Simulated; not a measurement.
RbBr:
Space group Fm-3m (No. 225); a = 6.668 Å, b = 6.668 Å, c = 6.668 Å, α = 90.00°, β = 90.00°, γ = 90.00°

```tsv
atom	site	symmetry	x	y	z
Rb	4a	m-3m	0.0000	0.0000	0.0000
Br	4b	m-3m	0.5000	0.5000	0.5000
```
(The calculation used a cell of 2 atoms; values per cell refer to that cell.)

Relaxed with LDA.

**Question.** Decompose the optical modes at the zone centre into irreducible representations, and say which are infrared and Raman allowed.

**Answer.** Point group m-3m: Γ_opt = T1u. Infrared: T1u. Raman: none.

**Question.** Assign frequencies (DFPT, LDA in a plane-wave PAW code; without the LO–TO term).

**Answer.** T1u 99 cm⁻¹.

Symmetry was held in the LDA relaxation; phonons on a q-mesh show no instability.

Potentials: the later of the program's two PAW sets.
